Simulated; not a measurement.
Input:

Si3Ru2:
```cif
data_Ru16Si24
_chemical_formula_sum 'Si24 Ru16'
_space_group_name_H-M_alt 'P 1'
_space_group_IT_number 1
_cell_length_a 11.08455
_cell_length_b 8.94604
_cell_length_c 5.53672
_cell_angle_alpha 90.000
_cell_angle_beta 90.000
_cell_angle_gamma 90.000
loop_
_space_group_symop_operation_xyz
  'x, y, z'
loop_
_atom_site_label
_atom_site_type_symbol
_atom_site_fract_x
_atom_site_fract_y
_atom_site_fract_z
_atom_site_occupancy
Si1 Si 0.36722 0.10282 0.60354 1
Si2 Si 0.63278 0.89718 0.39646 1
Si3 Si 0.13278 0.39718 0.10354 1
Si4 Si 0.86722 0.60282 0.89646 1
Si5 Si 0.86722 0.39718 0.39646 1
Si6 Si 0.13278 0.60282 0.60354 1
Si7 Si 0.63278 0.10282 0.89646 1
Si8 Si 0.36722 0.89718 0.10354 1
Si9 Si 0.17921 0.06312 0.91321 1
Si10 Si 0.82079 0.93688 0.08679 1
Si11 Si 0.32079 0.43688 0.41321 1
Si12 Si 0.67921 0.56312 0.58679 1
Si13 Si 0.67921 0.43688 0.08679 1
Si14 Si 0.32079 0.56312 0.91321 1
Si15 Si 0.82079 0.06312 0.58679 1
Si16 Si 0.17921 0.93688 0.41321 1
Si17 Si 0.42611 0.70615 0.55724 1
Si18 Si 0.57389 0.29385 0.44276 1
Si19 Si 0.07389 0.79385 0.05724 1
Si20 Si 0.92611 0.20615 0.94276 1
Si21 Si 0.92611 0.79385 0.44276 1
Si22 Si 0.07389 0.20615 0.55724 1
Si23 Si 0.57389 0.70615 0.94276 1
Si24 Si 0.42611 0.29385 0.05724 1
Ru1 Ru 0.50000 0.92384 0.75000 1
Ru2 Ru 0.50000 0.07616 0.25000 1
Ru3 Ru 0.00000 0.57616 0.25000 1
Ru4 Ru 0.00000 0.42384 0.75000 1
Ru5 Ru 0.50000 0.46008 0.75000 1
Ru6 Ru 0.50000 0.53992 0.25000 1
Ru7 Ru 0.00000 0.03992 0.25000 1
Ru8 Ru 0.00000 0.96008 0.75000 1
Ru9 Ru 0.25435 0.31230 0.76288 1
Ru10 Ru 0.74565 0.68770 0.23712 1
Ru11 Ru 0.24565 0.18770 0.26288 1
Ru12 Ru 0.75435 0.81230 0.73712 1
Ru13 Ru 0.75435 0.18770 0.23712 1
Ru14 Ru 0.24565 0.81230 0.76288 1
Ru15 Ru 0.74565 0.31230 0.73712 1
Ru16 Ru 0.25435 0.68770 0.26288 1
```

This is the r²SCAN-relaxed structure.

Q: All from r²SCAN in a plane-wave PAW code, unless another level is named. Give the band gap.

A: 0.66 eV (direct).

Q: Next, the formation energy from the elements (no fitted shifts)?

A: -0.63 eV/atom.

Q: Predict the valence-band maximum.

A: at Γ.

Space group Pbcn. The first step of the workflow began from a Materials Project structure, measured or hypothetical; the Crystallography Open Database files this formula in space group No. 60, but the cells were not matched. Its standing as an ambient phase is unchecked. The r²SCAN relaxation kept the symmetry of its start; its stability against distortions is not shown here. The run is not spin-polarised. The references are the lowest solids computed at this level, not always the standard phases. Scalar-relativistic: spin–orbit coupling is off unless named, which matters more the heavier the elements.

Potentials: the later of the program's two PAW sets.
